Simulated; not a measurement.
A distorted cell of Ti2GeC (space group P6_3/mmc):

```
Ti2GeC
1.0
    6.05931     0.00000     0.00000
   -1.51483     2.62376     0.00000
    0.00000     0.00000    12.76253
Ti Ge C
8 4 4
Direct
  0.34478   0.34478   0.58719
  0.82189   0.32189   0.59172
  0.17811   0.67811   0.40828
  0.65522   0.65522   0.41281
  0.15522   0.65522   0.08719
  0.67811   0.67811   0.09172
  0.32189   0.32189   0.90828
  0.84478   0.34478   0.91281
  0.33333   0.33333   0.25127
  0.83333   0.33333   0.24873
  0.16667   0.66667   0.75127
  0.66667   0.66667   0.74873
  0.00000   0.00000   0.50000
  0.50000   0.00000   0.50000
  0.00000   0.00000   0.00000
  0.50000   0.00000   0.00000
```

Calculation: LDA (plane waves to 420 eV, PAW, scalar-relativistic). k mesh 9×18×4 (Γ-centred), Fermi-Dirac smearing 0.05 eV. Compression counts positive. With partly filled bands, energies and forces of such displacements shift with the k mesh and the smearing. This structure of Ti2GeC comes from the Materials Project and wasn't matched to a measured cell, so whether it has been observed is unchecked. Ti2GeC is run without spin polarisation. Ti2GeC was relaxed with its symmetry unable to fall.

Task: What forces act on the atoms (eV/Å, Cartesian)?

Result: 
```
atom      Fx      Fy      Fz
----  ------  ------  ------
Ti1   -1.415  -0.817   0.788
Ti2    1.333   0.770  -0.743
Ti3   -1.333  -0.770   0.743
Ti4    1.415   0.817  -0.788
Ti5    1.415   0.817   0.788
Ti6   -1.333  -0.770  -0.743
Ti7    1.333   0.770   0.743
Ti8   -1.415  -0.817  -0.788
Ge9    0.003   0.002  -0.657
Ge10   0.003   0.002   0.657
Ge11  -0.003  -0.002  -0.657
Ge12  -0.003  -0.002   0.657
C13    0.000   0.000   0.000
C14    0.000   0.000   0.000
C15    0.000   0.000   0.000
C16    0.000   0.000   0.000
```

Task: What is the stress tensor (GPa)?

Result: 
```
    0.8      0.0      0.0
    0.0      0.9      0.0
    0.0      0.0      1.1
```
The pressure, a third of the trace, is 0.9 GPa.

(A displaced cell: forces are minus the slopes of the energy, force constants its curvatures, and phonons follow from these.)
